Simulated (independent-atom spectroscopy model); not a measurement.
Model calculation of the refractive index n = 1 − δ + i β from Henke atomic scattering factors, independent atoms; the tables cover 30 eV to 30 keV.

The intended calculation: Zr₆Al₂Co, density 6.052 g/cm³, photon energy 6403.8 eV.

**Question.** This was typed. What does the program do?

```yaml
formula: Zr6Al2Co
density: 6.052   # g/cm3
photon_energy: 6.4038   # eV
```

**Answer.** It refuses the input: photon energy outside the tables. The energy was typed in keV where eV is read. The sound input gives δ = 2.715e-05 and β = 2.014e-06.
